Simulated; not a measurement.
Calculated with an electronic-structure code: Mg4MnTl2Sn, settings compared

Input:

```yaml
crystal:
  lattice:
    - [-3.723427, 3.723427, 3.131885]
    - [3.723427, -3.723427, 3.131885]
    - [3.723427, 3.723427, -3.131885]
  atoms:
    - { symbol: Tl, position: [0.5, 0.0, 0.5] }
    - { symbol: Tl, position: [0.0, 0.5, 0.5] }
    - { symbol: Mn, position: [0.5, 0.5, 0.0] }
    - { symbol: Sn, position: [0.0, 0.0, 0.0] }
    - { symbol: Mg, position: [0.4262, 0.4262, 0.3588] }
    - { symbol: Mg, position: [0.5738, 0.9326, 0.0] }
    - { symbol: Mg, position: [0.0674, 0.0674, 0.6412] }
    - { symbol: Mg, position: [0.9326, 0.5738, 0.0] }
  symmetry: { tolerance: 0.0003 }
kpoints:
  mp_grid: { grid: [4, 4, 4], shift: [0, 0, 0] }
magnetization:
  spin_polarized: false
scf:
  occupations: { method: fermi_dirac }
hamiltonian:
  pseudopotentials: { kind: paw }
  xc: r2scan
basis:
  ecutwfc: 500
output:
  forces: true
  stress: true
  eigenvalues: true
```

Launch command:

```bash
dft run input.yaml --threads 1 --pin off --max-ram 2560MiB --backend cpu --events-out ev --progress --plain --runs-dir out
```

Origin of the cell: a known structure type with other elements, at an estimated volume, so it need not be a known compound.

The smearing width isn't typed, so it takes its default of 0.1 eV.

Output of this run (shortened):

```
Pseudopotentials: kind: paw
Pseudopotential: Tl, paw, valence charge 13, recommended cutoff 500 eV (meta_gga), Tl.paw
Pseudopotential: Mn, paw, valence charge 15, recommended cutoff 500 eV (meta_gga), Mn.paw
Pseudopotential: Sn, paw, valence charge 14, recommended cutoff 500 eV (meta_gga), Sn.paw
Pseudopotential: Mg, paw, valence charge 10, recommended cutoff 500 eV (meta_gga), Mg.paw
Functional definition: r2SCAN
  exchange = r2scan_x(k0 = k0, k1 = k1, a1 = a1)
  correlation = r2scan_c
Crystal: 8 atoms, lattice volume = 173.681 Å³
Basis set: ecut = 500 eV, 4431 PW (Γ), exchange–correlation on 180×180×180 points (64 copies of the dense FFT grid, shifted against one another)
Bands: 57, of which v1, the nominal top of the filled ones, is band 48 counted from 1 (47 counted from 0)
[… 15 lines left out …]
Initial density: superposition of atomic densities (neutral atoms: chi_scale 0, normalization atom), corrected by the library's trained network
Functional: x = r2scan, c = r2scan; τ floored in thin density (d = 2e-4 eV/Å³)
SCF iter   1: F=—  HF=-40559.106613 eV  Δρ=1.66e-2  dr2=4.41e-1  dr2_τ=7.81e-2  defer=1
SCF iter   2: F=—  HF=-40559.437139 eV  Δρ=4.47e-2  dr2=4.18e0  dr2_τ=4.33e-2  defer=3  recentre
SCF iter   3: F=—  HF=-40559.274674 eV  Δρ=1.56e-2  dr2=3.69e-1  dr2_τ=2.77e-3  defer=3
SCF iter   4: F=—  HF=-40559.280910 eV  Δρ=1.01e-2  dr2=8.11e-2  dr2_τ=2.89e-3  defer=3
SCF iter   5: F=—  HF=-40559.300286 eV  Δρ=7.13e-3  dr2=4.17e-2  dr2_τ=5.56e-4  defer=3
[… 3 lines left out …]
SCF iter   9: F=—  HF=-40559.316625 eV  Δρ=1.69e-4  dr2=5.32e-5  dr2_τ=1.08e-6  defer=3
SCF iter  10: F=—  HF=-40559.316535 eV  Δρ=6.78e-5  dr2=9.73e-6  dr2_τ=1.68e-7  defer=3
SCF iter  11: F=—  HF=-40559.316537 eV  Δρ=2.44e-5  dr2=5.15e-7  dr2_τ=1.60e-8  defer=3
SCF iter  12: F=—  HF=-40559.316538 eV  Δρ=2.00e-5  dr2=9.08e-7  dr2_τ=9.70e-9  defer=3
SCF iter  13: F=-40559.316538 eV  HF=-40559.316538 eV  Δρ=6.64e-6  dr2=9.09e-8  dr2_τ=1.68e-9
SCF 1 converged in 13 iterations: F = -40559.316538 eV  dr2 = 9.09e-8
SCF converged after 13 iterations
Free energy (F): -40559.316538 eV
Harris-Foulkes:  -40559.316538 eV  (|F-HF|=6.34e-8)
Internal energy: -40559.123487 eV  (E = F + TS)
E sigma→0 (E₀):  -40559.220012 eV
Entropy (-TS):   -0.193051 eV (-24.131 meV/atom)
Fermi energy:    9.462350 eV
--- Per-component energies (eV) ---
  E_band       = -1798.343284
  E_kinetic    = 1475.340967
  E_local      = -11489.940986  (includes V_loc(G=0)·N_el)
  E_nonlocal   = 1233.309887
  E_hartree    = 4545.283526
  E_xc         = -1029.890437
  E_vxc        = -739.600606  (∫ρ·V_xc dr)
  E_paw        = -27044.343552  (= ΣΔE_a)
  E_vpaw       = -1421.659299  (= ΣTr[D̂ρ^β])
  E_aug_tail   = 0.000027  (compensation charges beyond the density's cutoff)
  E_vtau       = 53.624660  (kinetic-family band-sum trace: ∫τ·v_τ [+ j·A + Jᵃ·Aᵃ] dr)
  E_ewald      = -8251.309883
  E_core_change = 2.426966  (= ΣΔE_core)
  E_smearing   = -0.193051  (= −TS)
  Σ components = -40559.316538   (vs F -40559.316538, Δ=0.00e0)
--- Forces (eV/Å), atoms counted from 1 ---
  atom   1  Tl     0.000000     0.000000    -0.000000
[… 2 lines left out …]
  atom   4  Sn     0.000000    -0.000000     0.000000
  atom   5  Mg     2.248166     2.248166     1.112331
  atom   6  Mg     2.248166    -2.248166    -1.112331
  atom   7  Mg    -2.248166    -2.248166     1.112331
  atom   8  Mg    -2.248166     2.248166    -1.112331
  max |Σ_I F_I| component: 4.44e-16 eV/Å
--- Stress (GPa, compression-positive) ---
        6.197408       0.000000       0.000000
        0.000000       6.197408       0.000000
        0.000000      -0.000000      10.071031
  P = ⅓ Tr σ = 7.4886 GPa (74.886 kbar)
```

The same input was run again with these changes:

1. `scf.lower_state_search` default → standard; `scf.initial_density.chi_scale` default → 0.3
2. `basis.ecutwfc` 500 → "22.0 Ry"
3. `basis.ecutwfc` 500 → "500 eV"
4. `scf.occupations` { method: fermi_dirac } → { method: fixed }; `scf.max_iter` default → 75

```
 run            end  SCF iterations  P (GPa)  max force component (eV/Å)  moment (μB)  ΔE(σ→0) (meV/atom)
base      converged              13     7.49                       2.248            –                   0
   1      converged              16     7.49                       2.248            –                0.00
   2      converged              14     7.55                       2.248            –               57.14
   3      converged              13     7.49                       2.248            –                0.00
   4  input refused               0        –                           –            –                   –
```

Energies are compared only where functional, datasets, charge and starting cell are the same.

Not properties of the system: run 2 (too coarse or loose: `basis.ecutwfc` = "22.0 Ry").

Caveats of the base run: no spin polarisation, so a magnetic state may lie lower; no spin-orbit coupling, though heavy elements are present; the k mesh is coarse if the cell is a metal.

Run 2: the cutoff lies below the datasets' advice.

The base run took 30 s on 1 thread of Intel(R) Xeon(R) Platinum 8488C (Sapphire Rapids), with other jobs on the host, peak memory 0.87 GiB, from the program's own first density.
